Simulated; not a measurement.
Total density of states per atom from plane-wave PAW r²SCAN, in 0.25 eV bins, energy from the Fermi level:

(E (eV), states/eV/atom): (-7.85, 0.18); (-7.60, 0.17); (-7.35, 0.16); (-7.10, 0.16); (-6.85, 0.16); (-6.60, 0.17); (-6.35, 0.26); (-6.10, 0.42); (-5.85, 0.42); (-5.60, 0.23); (-5.35, 0.05); (-5.10, 0.00); (-4.85, 0.00); (-4.60, 0.00); (-4.35, 0.00); (-4.10, 0.00); (-3.85, 0.06); (-3.60, 0.15); (-3.35, 0.28); (-3.10, 0.45); (-2.85, 0.53); (-2.60, 0.60); (-2.35, 0.62); (-2.10, 0.61); (-1.85, 0.75); (-1.60, 1.10); (-1.35, 1.07); (-1.10, 0.65); (-0.85, 0.49); (-0.60, 0.60); (-0.35, 12.7); (-0.10, 1.42); (0.15, 0.48); (0.40, 0.42); (0.65, 0.57); (0.90, 0.69); (1.15, 0.56); (1.40, 0.57); (1.65, 0.60); (1.90, 0.53); (2.15, 0.61); (2.40, 0.87); (2.65, 0.94); (2.90, 1.02); (3.15, 1.01); (3.40, 1.15)

### Question
Which of these materials gives this?
A. EuSi2Rh2, I4/mmm (Eu on 2a, Si on 4e, Rh on 4d)
B. SrSn2As2, R-3m (Sr on 3a, Sn on 6c, As on 6c)
C. EuIr2, cubic Laves (MgCu2 type)
D. EuSn, Cmcm (Eu on 4c, Sn on 4c)

### Answer
D, EuSn, Cmcm (Eu on 4c, Sn on 4c). Within 0.5 eV of the Fermi level: Eu 4f 89 %, Eu 5d 7 %. Projections are on Löwdin-orthogonalised atomic valence shells; empty p or d shells of many metals are not among them.

The workflow started from a Materials Project entry (that database holds measured and hypothetical structures alike); the Crystallography Open Database copy checked does not list it. Whether it is the stable phase at ambient conditions was not checked. Symmetry was held in the r²SCAN relaxation; whether a distortion lowers the energy is not shown. Spin order of the final state: ferromagnetic, chosen from 2 collinear starts compared on coarse meshes (ties went to the first, and starts can fall back to one state), not a proven ground state. The 4f shell is in the valence, and the state reached may lie above the lowest one. Other orbital occupations within this spin state were not tried. No Hubbard U is applied. Scalar-relativistic: spin–orbit coupling is off unless named, which matters more the heavier the elements.

Potentials: the later of the program's two PAW sets.
